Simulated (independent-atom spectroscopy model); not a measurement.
HfMn₂: microprobe k-ratios

Material: HfMn₂, density 10.794 g/cm³ (from a cell in the Crystallography Open Database). Simulated microprobe data: single-scattering Monte Carlo (8000 tracks, Dirac elastic cross sections, Joy-Luo stopping), k-ratios against notional pure-element standards, absorption on the way out, no fluorescence or Coster-Kronig feeding. H to Be give no line.

Beam 15 keV at normal incidence, take-off angle 40°.

```tsv
line	mass share (%)	k-ratio	k / mass fraction	escaping fraction	mean depth (nm)
Hf Lα	61.9	0.551	0.89	0.97	100
Mn Kα	38.1	0.421	1.10	0.95	130
```

Run: 0.38 s of CPU time on 1 thread of Intel(R) Xeon(R) Processor @ 2.60GHz (shared host), peak memory 0.87 GiB. The time includes the standards where they had not yet been cached.
